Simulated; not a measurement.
An input:

Input:
```yaml
crystal:
  lattice:
    - [4.9467534141, 0.0, 0.0]
    - [-2.4733767071, 4.2840141229, 0.0]
    - [0.0, 0.0, 5.4407119403]
  atoms:
    - { symbol: Si, position: [0.529811579, 0.529811579, 0.0] }
    - { symbol: Si, position: [0.470188421, 0.0, 0.3333333333] }
    - { symbol: Si, position: [0.0, 0.470188421, 0.6666666667] }
    - { symbol: O, position: [0.2673418129, 0.4124542171, 0.7851783421] }
    - { symbol: O, position: [0.5875457829, 0.8548875958, 0.1185116754] }
    - { symbol: O, position: [0.1451124042, 0.7326581871, 0.4518450087] }
    - { symbol: O, position: [0.4124542171, 0.2673418129, 0.2148216579] }
    - { symbol: O, position: [0.8548875958, 0.5875457829, 0.8814883246] }
    - { symbol: O, position: [0.7326581871, 0.1451124042, 0.5481549913] }
kpoints:
  mp_grid: { grid: [7, 7, 5] }
basis: { xc_grid: 2 }
hamiltonian:
  xc: pbesol
  pseudopotentials: { paw: { folder: ./paw }, kind: paw }
scf:
  occupations: { method: gaussian, width: 0.01 }
relax:
  f_tol: 0.002
  max_steps: 60
  cell: { stress_tol: 0.015 }
output: { eigenvalues: true }
```

How many symmetry operations and irreducible k-points will the run report?

6 operations, 32 of 245 k-points.

With a cutoff of 420 eV, how many plane waves at Γ?

2221.

It took about 40 core-seconds (a rough figure) on shared server cores.

Space group P3_121. The cell was relaxed with PBEsol under the symmetry of its start.

Potentials: the earlier of the program's two PAW sets. The files were generated under PBE; for other functionals the program regenerates the frozen cores, and for LDA and PBEsol the local potential too.

The program is a plane-wave DFT code.
